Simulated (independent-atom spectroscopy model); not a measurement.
Calculated: angle-resolved photoelectron peak ratio of a uniform film on a substrate, with effective attenuation lengths from TPP-2M inelastic mean free paths (nominal band gaps) corrected for elastic scattering by the single-scattering albedo, Dirac-Hartree-Slater cross sections, magic-angle geometry in the dipole approximation. Angles are from the surface normal. Film Cu (8.5 g/cm³) on Si (2.33 g/cm³), photon energy 1486.7 eV, peaks Cu 2p3/2 (film) and Si 2s (substrate).

Attenuation lengths: 0.765 nm for the film peak in the film, 1.60 nm for the substrate peak in the film and 2.75 nm in the substrate.

Problem. The model is R = R∞·[1 − exp(−d/(L_f cos θ))]/exp(−d/(L_s cos θ)), with L_f and L_s the lengths of the film and substrate peaks in the film, and R∞ = 7.808 the ratio of the two bulk signals. How thick is the film?

```tsv
emission angle (°)	film/substrate ratio
0	4.50
10	4.57
20	4.79
30	5.21
40	5.91
45	6.42
50	7.09
55	7.99
```

Solution. d = 0.44 nm. At normal emission 1 − exp(−d/L_f) = 0.437 and exp(−d/L_s) = 0.759, which gives R ≈ 4.50.
